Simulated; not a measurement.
Calculated with an electronic-structure code: AsIr, settings compared

Run with:

```bash
dft run input.yaml --threads 1 --pin off --max-ram 2560MiB --backend cpu --events-out ev --progress --plain --runs-dir out
```

Input:

```yaml
crystal:
  lattice:
    - [5.23514339, 2.6175717, 2.6175717]
    - [2.6175717, 5.23514339, 2.6175717]
    - [2.6175717, 2.6175717, 5.23514339]
  atoms:
    - { symbol: Ir, position: [0.0, 0.0, 0.0] }
    - { symbol: Ir, position: [0.5, 0.5, 0.5] }
    - { symbol: As, position: [0.25, 0.25, 0.25] }
    - { symbol: As, position: [0.75, 0.75, 0.75] }
kpoints:
  mp_grid: { grid: [6, 6, 6], shift: [0, 0, 0] }
magnetization:
  spin_polarized: true
scf:
  occupations: { method: fermi_dirac, width: 0.0655 }
hamiltonian:
  pseudopotentials: { kind: paw }
  xc: pbe
  hubbard:
    projectors: all-electron-ortho-atomic
    sites: [{ species: Ir, l: d, u_eff: 3.97 }]
basis:
  ecutwfc: 420
output:
  forces: true
  stress: true
  eigenvalues: true
relax:
  max_steps: 40
  cell: {}
```

Origin of the cell: a known structure type with other elements, at an estimated volume, so it need not be a known compound.

Output of this run (shortened):

```
basis.fft_grid_basis auto: the FFT boxes are laid along the combinations [[1, 0, -1], [0, 1, -1], [0, 0, 1]] of the cell's own vectors, 3.702, 3.702 and 6.412 Å long. The dense box has 25×25×45 points. […]
Ir: projections on atomic orbitals take those of the free atom [Kr 4d10 4f14] 5s2 5p6 5d7 6s2, of charge +0.00 (hamiltonian.pseudopotentials.projection_atoms); the dataset's partial waves lea […]
As: projections on atomic orbitals take those of the free atom [Ar] 3d10 4s2 4p3, of charge +0.00 (hamiltonian.pseudopotentials.projection_atoms); the dataset's partial waves leave at most 1. […]
Pseudopotentials: kind: paw
Pseudopotential: Ir, paw, valence charge 17, recommended cutoff 420 eV (normal), Ir.paw
Pseudopotential: As, paw, valence charge 15, recommended cutoff 420 eV (normal), As.paw
Functional definition: PBE
  exchange = pbe_x(kappa = kappa, mu = beta*pi^2/3)
  correlation = pbe_c(beta = beta)
Crystal: 4 atoms, lattice volume = 71.739 Å³
Basis set: ecut = 420 eV, 1425 PW (Γ), FFT grids on a1−a3, a2−a3, a3, exchange–correlation on 50×50×90 points (8 copies of the dense FFT grid, shifted against one another)
Bands: 39, of which v1, the nominal top of the filled ones, is band 32 counted from 1 (31 counted from 0)
[… 7 lines left out …]
Initial density: superposition of atomic densities (chi_scale 0.1, normalization cell, long waves kept (reshape's long-wave potential 0.00 eV rms))
Functional: x = pbe(κ = 0.804, μ = 0.219515), c = pbe(β = 0.066725)
SCF iter   1: F=—  HF=-33576.108194 eV  Δρ=3.26e-2  dr2=4.59e0  dr2_m=0.00e0  M=0.000 μB ∫|m|=0.000 μB  defer=4
SCF iter   2: F=—  HF=-33575.395403 eV  Δρ=1.95e-2  dr2=1.33e0  dr2_m=0.00e0  M=0.000 μB ∫|m|=0.000 μB  defer=35
SCF iter   3: F=—  HF=-33571.663158 eV  Δρ=5.50e-2  dr2=4.71e-1  dr2_m=1.53e0  M=4.372 μB ∫|m|=4.389 μB  defer=35
SCF iter   4: F=—  HF=-33574.423808 eV  Δρ=3.79e-2  dr2=5.43e-2  dr2_m=8.72e-1  M=0.938 μB ∫|m|=0.973 μB  defer=43
SCF iter   5: F=—  HF=-33575.618422 eV  Δρ=2.59e-2  dr2=5.85e-2  dr2_m=3.81e-1  M=0.548 μB ∫|m|=0.585 μB  defer=38
[… 5 lines left out …]
SCF iter  11: F=—  HF=-33576.404873 eV  Δρ=2.40e-5  dr2=1.02e-6  dr2_m=0.00e0  M=0.000 μB ∫|m|=0.000 μB  defer=28
SCF iter  12: F=—  HF=-33576.404873 eV  Δρ=7.17e-6  dr2=8.68e-8  dr2_m=0.00e0  M=0.000 μB ∫|m|=0.000 μB
SCF iter  13: F=-33576.404873 eV  HF=-33576.404873 eV  Δρ=1.84e-6  dr2=6.95e-9  dr2_m=0.00e0  M=0.000 μB ∫|m|=0.000 μB
SCF iter  14: F=-33576.404873 eV  HF=-33576.404873 eV  Δρ=6.36e-7  dr2=1.07e-9  dr2_m=0.00e0  M=0.000 μB ∫|m|=0.000 μB  defer=28
SCF iter  15: F=-33576.404873 eV  HF=-33576.404873 eV  Δρ=3.04e-7  dr2=2.66e-10  dr2_m=0.00e0  M=0.000 μB ∫|m|=0.000 μB
relax step   1: F+E_penalty+E_count = -33576.404873 eV  Δ(F+E_penalty+E_count) = +0.000e0 eV  max|allowed force component| = 0.0 eV/Å  Δτ_max = 0.0000 Å  P = -8.576 GPa  Ω = 71.739 Å³  (2 SCF […]
relax step   2: F+E_penalty+E_count = -33576.436946 eV  Δ(F+E_penalty+E_count) = -3.207e-2 eV  max|allowed force component| = 0.0 eV/Å  Δτ_max = 0.0000 Å  P = +9.190 GPa  Ω = 64.428 Å³  energ […]
relax step   3: F+E_penalty+E_count = -33576.521980 eV  Δ(F+E_penalty+E_count) = -8.503e-2 eV  max|allowed force component| = 0.0 eV/Å  Δτ_max = 0.0000 Å  P = -0.956 GPa  Ω = 68.013 Å³  energ […]
relax step   4: F+E_penalty+E_count = -33576.523291 eV  Δ(F+E_penalty+E_count) = -1.312e-3 eV  max|allowed force component| = 0.0 eV/Å  Δτ_max = 0.0000 Å  P = -0.090 GPa  Ω = 67.658 Å³  energ […]
relax step   5: F+E_penalty+E_count = -33576.523324 eV  Δ(F+E_penalty+E_count) = -3.298e-5 eV  max|allowed force component| = 0.0 eV/Å  Δτ_max = 0.0000 Å  P = +0.005 GPa  Ω = 67.619 Å³  energ […]
relax step   6: F+E_penalty+E_count = -33576.521996 eV  Δ(F+E_penalty+E_count) = +1.329e-3 eV  max|allowed force component| = 0.0 eV/Å  Δτ_max = 0.0000 Å  P = +0.017 GPa  Ω = 67.619 Å³  stress off target by 2.36e-2 GPa […]
SCF 7 converged in 6 iterations: F = -33576.521996 eV  dr2 = 2.23e-11
basis re-selected at this cell: Δ(F+E_penalty+E_count) = +1.329e-3 eV, ΔP = +0.012 GPa vs the last step (what re-selecting the basis moved, of the pressure what is left beyond the Pulay corre […]
SCF converged after 6 iterations
Magnetization: 0.0000 μB (32.0000 up, 32.0000 down)
Absolute magnetization: 0.0000 μB (∫|ρ↑−ρ↓|)
Spin contamination: 0.0000 ħ² per cell (⟨S²⟩ above its minimum at these occupations)
Per-site moments (μB) at R_I (Å): [(0.0, 1.058683), (0.0, 1.058683), (0.0, 1.058683), (0.0, 1.058683)]
Free energy (F): -33576.521996 eV
Harris-Foulkes:  -33576.521996 eV  (|F-HF|=7.28e-12)
Internal energy: -33576.494602 eV  (E = F + TS)
E sigma→0 (E₀):  -33576.508299 eV
Entropy (-TS):   -0.027393 eV (-6.848 meV/atom)
Fermi energy:    16.853103 eV
--- Per-component energies (eV) ---
  E_band       = -701.779676
  E_kinetic    = 1462.324756
  E_local      = -5551.464276  (includes V_loc(G=0)·N_el)
  E_nonlocal   = -1186.799060
  E_hartree    = 2682.768105
  E_xc         = -694.336407
  E_vxc        = -758.809162  (∫ρ·V_xc dr)
  E_hubbard    = 4.901282  (on-site DFT+U / exact-exchange correction)
  E_vhub       = -22.863790  (the Hubbard potential's part of the band-sum identity)
  E_paw        = -22123.635018  (= ΣΔE_a)
  E_vpaw       = -9.704684  (= ΣTr[D̂ρ^β])
  E_aug_tail   = 0.000144  (compensation charges beyond the density's cutoff)
  E_ewald      = -8170.254128
  E_smearing   = -0.027393  (= −TS)
  Σ components = -33576.521996   (vs F -33576.521996, Δ=0.00e0)
--- Forces (eV/Å), atoms counted from 1 ---
  atom   1  Ir     0.000000     0.000000    -0.000000
  atom   2  Ir     0.000000    -0.000000    -0.000000
  atom   3  As     0.000000    -0.000000     0.000000
  atom   4  As     0.000000    -0.000000     0.000000
  max |Σ_I F_I| component: 0.0 eV/Å
--- Stress (GPa, compression-positive) ---
        0.017170      -0.006399      -0.006399
       -0.006399       0.017170      -0.006399
       -0.006399      -0.006399       0.017170
  P = ⅓ Tr σ = 0.0172 GPa (0.172 kbar)
Occupation matrices written to <dir>
--- Relaxed structure (5 steps of the walk, 5 accepted, 1 SCFs on fresh bases) ---
  F+E_penalty+E_count = -33576.521996 eV   max|allowed force component| = 0.0 eV/Å   (the final SCF, on the basis selected at the relaxed cell)
  cell:  # Å, volume = 67.6191 Å³
    - [5.120164, 2.547269, 2.547269]
    - [2.547269, 5.120164, 2.547269]
    - [2.547269, 2.547269, 5.120164]
  atoms:
    - { symbol: Ir, position: [0.0, 0.0, 0.0] }
    - { symbol: Ir, position: [0.5, 0.5, 0.500000] }
    - { symbol: As, position: [0.25, 0.25, 0.250000] }
    - { symbol: As, position: [0.750000, 0.750000, 0.750000] }
```

The same input was run again with these changes:

1. `basis.ecutrho_ratio` default → 6; `kpoints.mp_grid.grid` [6, 6, 6] → [3, 3, 3]
2. `scf.eigensolver.kind` default → davidson; `hamiltonian.xc` pbe → rpbe
3. `scf.occupations.width` 0.0655 → default; `scf.occupations.method` fermi_dirac → tetrahedron_uncorrected
4. `scf.n_extra_bands` default → 0; `scf.occupations` { method: fermi_dirac, width: 0.0655 } → { method: fermi_dirac, width: 0.3 }; `scf.max_iter` default → 60

```json
{"run": "base", "end": "converged", "SCF iterations": "43", "volume (Å³/atom)": "16.90", "max force component (eV/Å)": "0.000", "moment (μB)": "0.00", "ΔE(σ→0) (meV/atom)": "0"}
{"run": "1", "end": "converged", "SCF iterations": "84", "volume (Å³/atom)": "15.72", "max force component (eV/Å)": "0.000", "moment (μB)": "0.00", "ΔE(σ→0) (meV/atom)": "-207.01"}
{"run": "2", "end": "converged", "SCF iterations": "44", "volume (Å³/atom)": "17.20", "max force component (eV/Å)": "0.000", "moment (μB)": "0.00", "ΔE(σ→0) (meV/atom)": "–"}
{"run": "3", "end": "converged", "SCF iterations": "52", "volume (Å³/atom)": "16.94", "max force component (eV/Å)": "0.000", "moment (μB)": "0.00", "ΔE(σ→0) (meV/atom)": "29.55"}
{"run": "4", "end": "input refused", "SCF iterations": "0", "volume (Å³/atom)": "–", "max force component (eV/Å)": "–", "moment (μB)": "–", "ΔE(σ→0) (meV/atom)": "–"}
```

Energies are compared only where functional, datasets, charge and starting cell are the same.

Run 1 relaxed to another structure than the base run, so its differences aren't those of the setting alone.

Not properties of the system: run 1 (too coarse or loose: `kpoints.mp_grid.grid` = [3, 3, 3]).

Caveats of the base run: no moments, though an odd count or open d shells may carry them; no spin-orbit coupling, though heavy elements are present; spin is on but no moment was typed; the k mesh is coarse if the cell is a metal; the relaxation held the start's symmetry, so the end may be a saddle point.

Run 2: forces of this functional can be a tenth off on datasets made under PBE.
Run 3: forces and stress under tetrahedra may miss the slope of the energy.

Time of the base run: 45 s on 1 thread of Arm Neoverse V1 (shared host), peak memory 0.49 GiB, from the program's own first density.
